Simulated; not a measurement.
## In$_{3}$Sb: levels along high-symmetry lines

```
Sb In
1.0
     0.00000    3.83512    3.83512
     3.83512    0.00000    3.83512
     3.83512    3.83512    0.00000
Sb In
1 3
Direct
  0.00000 0.00000 0.00000
  0.50000 0.50000 0.50000
  0.25000 0.25000 0.25000
  0.75000 0.75000 0.75000
```

Atom numbers follow the list: Sb1, In2, In3, In4.

The conventional cell has a = 7.670 Å, b = 7.670 Å, c = 7.670 Å, α = 90.00°, β = 90.00°, γ = 90.00°. Around Sb (atom 1) lie 8 In at 3.32 Å. In (atom 2) has 8 In at 3.32 Å as nearest neighbours. Around In (atom 3) lie 4 Sb at 3.32 Å and 4 In at 3.32 Å.

The cell was built from the D03 type and relaxed in the same program, and has space group Fm-3m; it needn't be a known or the stable phase.

No spin–orbit coupling, which matters for the heavy atoms here.

All numbers below come from DFT, PBE, all-electron LAPW, scalar-relativistic.

Sampling and basis: a Γ-centred 9×9×9 k mesh, Fermi–Dirac smearing of 0.05 eV, basis error target 1 meV/atom, no spin polarisation.

Points in fractions of the reciprocal vectors of this cell: Γ (0, 0, 0), X (0.5, 0, 0.5), U (0.625, 0.25, 0.625), K (0.375, 0.375, 0.75), L (0.5, 0.5, 0.5), W (0.5, 0.25, 0.75). The path joins them by straight lines in the order Γ–X–U–K–Γ–L–W–X; legs that retrace an earlier one aren't tabulated. Energies are in eV from the Fermi level.

Metal or insulator at this level of theory?

No gap opens: metallic or semimetallic.

Tabulate bands 38 to 45, counted from the lowest band of the run, along the path.


| k (1/Å) | point | band 38 | band 39 | band 40 | band 41 | band 42 | band 43 | band 44 | band 45 |
| --- | --- | --- | --- | --- | --- | --- | --- | --- | --- |
| 0.00 | Γ | -5.49 | -2.59 | -1.64 | -1.64 | -1.64 | -0.38 | -0.20 | -0.20 |
| 0.20 |  | -5.70 | -3.01 | -2.24 | -2.24 | -1.78 | -0.97 | 0.23 | 0.23 |
| 0.41 |  | -6.12 | -3.63 | -3.40 | -3.05 | -3.05 | 0.02 | 0.88 | 0.88 |
| 0.61 |  | -6.51 | -4.72 | -4.04 | -3.59 | -3.59 | 1.22 | 1.76 | 1.76 |
| 0.82 | X | -6.72 | -5.23 | -4.18 | -3.78 | -3.78 | 2.02 | 2.47 | 2.47 |
| 0.89 |  | -6.70 | -5.33 | -4.42 | -3.75 | -3.36 | 1.90 | 2.09 | 2.39 |
| 0.96 |  | -6.64 | -5.61 | -4.56 | -3.69 | -2.72 | 1.53 | 1.59 | 2.17 |
| 1.04 |  | -6.53 | -5.97 | -4.54 | -3.58 | -2.00 | 0.99 | 1.19 | 1.87 |
| 1.11 | U | -6.38 | -6.30 | -4.44 | -3.43 | -1.24 | 0.48 | 0.76 | 1.54 |
| 1.23 |  | -6.51 | -6.09 | -4.84 | -2.73 | -0.83 | -0.34 | 0.38 | 1.76 |
| 1.36 |  | -6.58 | -5.84 | -5.22 | -1.72 | -1.50 | -0.30 | -0.10 | 2.04 |
| 1.49 |  | -6.51 | -6.09 | -4.84 | -2.73 | -0.83 | -0.34 | 0.38 | 1.76 |
| 1.61 | K | -6.38 | -6.30 | -4.44 | -3.43 | -1.24 | 0.48 | 0.76 | 1.54 |
| 1.83 |  | -6.72 | -5.68 | -3.84 | -2.78 | -0.89 | -0.45 | 0.57 | 1.40 |
| 2.04 |  | -6.34 | -4.61 | -2.87 | -2.00 | -1.69 | -1.34 | -0.02 | 0.58 |
| 2.26 |  | -5.75 | -3.31 | -1.92 | -1.81 | -1.63 | -1.52 | 0.00 | 0.27 |
| 2.48 | Γ | -5.49 | -2.59 | -1.64 | -1.64 | -1.64 | -0.38 | -0.20 | -0.20 |
| 2.66 |  | -5.67 | -3.09 | -1.80 | -1.80 | -1.68 | -1.20 | -0.07 | -0.07 |
| 2.83 |  | -6.22 | -3.91 | -2.06 | -2.05 | -2.05 | -0.98 | -0.38 | -0.38 |
| 3.01 |  | -6.95 | -4.35 | -2.59 | -2.18 | -2.18 | -0.80 | -0.80 | 0.15 |
| 3.19 | L | -7.34 | -4.47 | -2.76 | -2.22 | -2.22 | -0.97 | -0.97 | 1.24 |
| 3.33 |  | -7.25 | -4.77 | -3.32 | -2.28 | -2.16 | -0.47 | -0.13 | 1.00 |
| 3.48 |  | -7.00 | -5.35 | -4.31 | -2.08 | -1.93 | 0.36 | 0.50 | 0.99 |
| 3.62 |  | -6.58 | -5.84 | -5.22 | -1.72 | -1.50 | -0.30 | -0.10 | 2.04 |
| 3.77 | W | -6.04 | -6.04 | -5.92 | -1.44 | -1.04 | -0.70 | -0.70 | 2.85 |
| 3.87 |  | -6.34 | -5.85 | -5.65 | -2.15 | -1.60 | -0.26 | 0.22 | 2.69 |
| 3.97 |  | -6.55 | -5.65 | -5.19 | -2.91 | -2.45 | 0.74 | 1.10 | 2.57 |
| 4.08 |  | -6.68 | -5.38 | -4.64 | -3.51 | -3.23 | 1.75 | 1.77 | 2.49 |
| 4.18 | X | -6.72 | -5.23 | -4.18 | -3.78 | -3.78 | 2.02 | 2.47 | 2.47 |

The run behind this (4 atoms in its input) took 74 s on one thread (processor not recorded). The program was a development build.
